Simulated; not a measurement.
Data:

EuZn$_{5}$:
```cif
data_Eu2Zn10
_chemical_formula_sum 'Eu2 Zn10'
_space_group_name_H-M_alt 'P 1'
_space_group_IT_number 1
_cell_length_a 5.36965
_cell_length_b 5.36965
_cell_length_c 8.40269
_cell_angle_alpha 90.000
_cell_angle_beta 90.000
_cell_angle_gamma 120.000
loop_
_space_group_symop_operation_xyz
  'x, y, z'
loop_
_atom_site_label
_atom_site_type_symbol
_atom_site_fract_x
_atom_site_fract_y
_atom_site_fract_z
_atom_site_occupancy
Eu1 Eu 0.00000 0.00000 0.00000 1
Zn1 Zn 0.00000 0.50000 0.25000 1
Zn2 Zn 0.50000 0.00000 0.25000 1
Zn3 Zn 0.50000 0.50000 0.25000 1
Zn4 Zn 0.33333 0.66667 0.00000 1
Zn5 Zn 0.66667 0.33333 0.00000 1
Eu2 Eu 0.00000 0.00000 0.50000 1
Zn6 Zn 0.00000 0.50000 0.75000 1
Zn7 Zn 0.50000 0.00000 0.75000 1
Zn8 Zn 0.50000 0.50000 0.75000 1
Zn9 Zn 0.33333 0.66667 0.50000 1
Zn10 Zn 0.66667 0.33333 0.50000 1
```
The run is spin-polarised.

This is the r²SCAN-relaxed structure.

Question: All from the unnamed program at the r²SCAN level (PAW), unless another level is named. Predict the magnetic order.

Answer: antiferromagnetic.

Space group P6/mmm. The workflow started from a Materials Project entry (that database holds measured and hypothetical structures alike); the Crystallography Open Database files this formula in space group No. 191, but the cells were not matched. Whether it is the stable phase at ambient conditions was not checked. The r²SCAN relaxation kept the symmetry of its start, as lowered by the spin order; its stability against distortions is not shown here. The final state is antiferromagnetic, chosen from 3 collinear starts compared on coarse meshes (ties went to the first, and starts can fall back to one state), not a proven ground state. Caveat: open 4f shells can settle in a state that is not the lowest. Other orbital occupations within this spin state were not tried. No Hubbard U is applied. Scalar-relativistic: spin–orbit coupling is off unless named, which matters more the heavier the elements.

Potentials: the later of the program's two PAW sets.
